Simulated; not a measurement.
Input and command of a plane-wave DFT calculation:

```yaml
crystal:
  lattice:
    - [-2.2368570133, 2.2368570133, 5.1671353007]
    - [2.2368570133, -2.2368570133, 5.1671353007]
    - [2.2368570133, 2.2368570133, -5.1671353007]
  atoms:
    - { symbol: "Y", position: [0.0, 0.0, 0.0] }
    - { symbol: Ge, position: [0.3687077557, 0.3687077557, 0.0] }
    - { symbol: Ge, position: [0.6312922443, 0.6312922443, 0.0] }
    - { symbol: Hf, position: [0.75, 0.25, 0.5] }
    - { symbol: Hf, position: [0.25, 0.75, 0.5] }
basis:
  ecutwfc: 500
kpoints:
  mp_grid: { grid: [6, 6, 6] }
hamiltonian:
  xc: r2scan
scf:
  occupations: { method: gaussian, width: 0.1 }
output:
  forces: true
  stress: true
  eigenvalues: true
relax:
  adjacent_minimum: "off"
  f_tol: 0.05
  max_steps: 60
  cell: { stress_tol: 0.5 }
```

```bash
dft run input.yaml --threads 1 --pin off --max-ram 2560MiB --backend cpu --events-out ev --progress --plain --runs-dir out
```

Processor: AMD EPYC 9R45 (Zen 5), 1 thread, on a host shared with other jobs.

**Question.** Estimate time, memory and problem size.

**Answer.** About 59 s on 1 thread of AMD EPYC 9R45 (Zen 5), with other jobs on the host, peak memory 1.2 GiB. It solves 55 bands at 30 k points (the mesh reduced by symmetry) with about 2749 plane waves (on the last cell), in 57 SCF iterations over 7 ionic steps.
